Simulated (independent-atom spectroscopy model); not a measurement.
Calculated for a thin film: kinematic factor at the mean atomic weight, Rutherford cross section in the laboratory frame with L'Ecuyer screening, area = atoms × cross section. Energy loss, isotope splitting and nuclear resonances are left out, resolution is ideal, and atoms about as light as the ion give no peak. Conditions: 0.3 MeV ¹H ions, scattering angle 170°.

**Question.** Which composition gives this spectrum?

```
energy (keV)  relative intensity
       233.6                0.52
       284.4                17.7
       291.4               100.0
```

In this model the signal per atom, relative to the largest, is 0.0209 for the peak at 233.6, 0.354 for the peak at 284.4, 1.00 for the peak at 291.4.

A. Ba₄As₂O
B. BaAs₂O₆
C. Ba₂As₆O₁₁
D. Ba₃As₂O₈

**Answer.** A. Assignments: 233.6 O, 284.4 As, 291.4 Ba. Intensity over signal per atom gives O 0.52/0.0209 ≈ 25, As 17.7/0.354 ≈ 50, Ba 100.0/1.00 ≈ 100, in the ratio 1 : 2 : 4.
